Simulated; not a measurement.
SiRh:
```cif
data_Rh4Si4
_chemical_formula_sum 'Si4 Rh4'
_space_group_name_H-M_alt 'Pnma'
_space_group_IT_number 62
_space_group_name_Hall '-P 2ac 2n'
_cell_length_a 5.53609
_cell_length_b 3.06129
_cell_length_c 6.37069
_cell_angle_alpha 90.000
_cell_angle_beta 90.000
_cell_angle_gamma 90.000
loop_
_atom_site_label
_atom_site_type_symbol
_atom_site_symmetry_multiplicity
_atom_site_Wyckoff_symbol
_atom_site_fract_x
_atom_site_fract_y
_atom_site_fract_z
_atom_site_occupancy
Si1 Si 4 c 0.18505 0.25000 0.44392 1
Rh1 Rh 4 c 0.00313 0.25000 0.79807 1
```

Relaxed with PBEsol.

**Question.** Decompose the optical modes at the zone centre into irreducible representations, and say which are infrared and Raman allowed.

**Answer.** Point group mmm: Γ_opt = 4Ag + 2Au + 2B1g + 3B1u + 4B2g + B2u + 2B3g + 3B3u. Infrared: B1u, B2u, B3u. Raman: Ag, B1g, B2g, B3g.

**Question.** Assign frequencies (DFPT, DFT-PBEsol with PAW potentials).

**Answer.** B1g 112, Ag 128, B3u 131, Au 134, B3g 157, Ag 205, B2g 219, B1u 230, B2g 241, B2u 272, Au 274, B1g 293, B3g 299, B3u 300, B1u 300, Ag 344, B2g 350, Ag 370, B1u 375, B3u 413, B2g 440 cm⁻¹.

Subscripts of B labels follow the axes of the standard setting.

The workflow started from a Materials Project entry (that database holds measured and hypothetical structures alike); the Crystallography Open Database copy checked does not list it. COD files the formula under space group No. 14, so this cell is another polymorph or a model. Its standing as an ambient phase is unchecked. Symmetry was held in the PBEsol relaxation; of distortions, only those at the zone centre were tested. The run is not spin-polarised. As this level gives no gap, phonon frequencies hold no LO–TO term and depend on the k-mesh and smearing (Fermi–Dirac, 0.1 eV here).

Potentials: the earlier of the program's two PAW sets. The files were generated under PBE; for other functionals the program regenerates the frozen cores, and for LDA and PBEsol the local potential too.
